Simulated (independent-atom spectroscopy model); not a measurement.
## X-ray reflectivity of CoSi₂ / Si / Au / MgO

Simulated: specular X-ray reflectivity by Parratt recursion with Névot-Croce roughness and Henke factors; no beam divergence or background; θ is the grazing angle of incidence, not 2θ. Photon energy 8047.8 eV; layers from the top.

| layer | density (g/cm³) | thickness (nm) | roughness of its top (nm) |
| --- | --- | --- | --- |
| CoSi₂ | 4.22 | 10.2 | 0.29 |
| Si | 2.05 | 28.1 | 0.57 |
| Au | 17.88 | 45.9 | 0.19 |
| MgO | 3.58 | substrate | 0.89 |

| θ (°) | log₁₀ R |
| --- | --- |
| 0.06 | -0.02 |
| 0.07 | -0.02 |
| 0.08 | -0.02 |
| 0.09 | -0.02 |
| 0.1 | -0.03 |
| 0.11 | -0.03 |
| 0.12 | -0.03 |
| 0.13 | -0.04 |
| 0.14 | -0.04 |
| 0.15 | -0.04 |
| 0.16 | -0.05 |
| 0.17 | -0.05 |
| 0.18 | -0.06 |
| 0.19 | -0.07 |
| 0.2 | -0.08 |
| 0.21 | -0.09 |
| 0.22 | -0.12 |
| 0.23 | -0.21 |
| 0.24 | -0.84 |
| 0.25 | -0.12 |
| 0.26 | -0.11 |
| 0.27 | -0.13 |
| 0.28 | -0.18 |
| 0.29 | -0.27 |
| 0.3 | -0.53 |
| 0.31 | -1.08 |
| 0.32 | -0.29 |
| 0.33 | -0.15 |
| 0.34 | -0.14 |
| 0.35 | -0.16 |
| 0.36 | -0.20 |
| 0.37 | -0.28 |
| 0.38 | -0.39 |
| 0.39 | -0.51 |
| 0.4 | -0.48 |
| 0.41 | -0.33 |
| 0.42 | -0.24 |
| 0.43 | -0.21 |
| 0.44 | -0.22 |
| 0.45 | -0.25 |
| 0.46 | -0.30 |
| 0.47 | -0.36 |
| 0.48 | -0.40 |
| 0.49 | -0.41 |
| 0.5 | -0.39 |
| 0.51 | -0.38 |
| 0.52 | -0.40 |
| 0.53 | -0.46 |
| 0.54 | -0.56 |
| 0.55 | -0.69 |
| 0.56 | -0.84 |
| 0.57 | -0.94 |
| 0.58 | -0.96 |
| 0.59 | -0.95 |
| 0.6 | -0.95 |
| 0.61 | -0.96 |
| 0.62 | -0.97 |
| 0.63 | -1.03 |
| 0.64 | -1.17 |
| 0.65 | -1.38 |

The reflectivity stays below one half from 0.47° on. Away from its ends the grid shows 4 minima deeper than 0.02 in log₁₀ R, and log₁₀ R is -1.4 at 0.65°.
